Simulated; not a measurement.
A starting guess for Pt:

```
CELL_PARAMETERS angstrom
      1.38741     0.80102    13.59383
     -1.38741     0.80102    13.59383
      0.00000    -1.60204    13.59383
ATOMIC_POSITIONS crystal
  Pt 0.86111 0.86111 0.86111
  Pt 0.58333 0.58333 0.58333
  Pt 0.30556 0.30556 0.30556
  Pt 0.69444 0.69444 0.69444
  Pt 0.41667 0.41667 0.41667
  Pt 0.13889 0.13889 0.13889
```

Q: What pressure and largest force component does the unnamed program at the PBE level (PAW) find here?

A: 9.9 GPa and 0.19 eV/Å.

Q: Cell and atoms are relaxed under the start's symmetry. What changes?

A: The volume grows by 3.7 % and the energy changes by -19 meV/atom; space group R-3m. Structure at the end of this first relaxation, on a coarse k-mesh:
```
CELL_PARAMETERS angstrom
      1.39667     0.80637    13.91203
     -1.39667     0.80637    13.91203
      0.00000    -1.61274    13.91203
ATOMIC_POSITIONS crystal
  Pt 0.86089 0.86089 0.86089
  Pt 0.58265 0.58265 0.58265
  Pt 0.30511 0.30511 0.30511
  Pt 0.69489 0.69489 0.69489
  Pt 0.41735 0.41735 0.41735
  Pt 0.13911 0.13911 0.13911
```

The start of the workflow was typed in or built on a structure type; neither database checked (COD, Materials Project) lists it. It is not the phase usual at ambient conditions (space group No. 225). Symmetry was held in the PBE relaxation; whether a distortion lowers the energy is not shown. No spin polarisation was allowed. Spin–orbit coupling is left out wherever it is not named.

Potentials: the earlier of the program's two PAW sets.
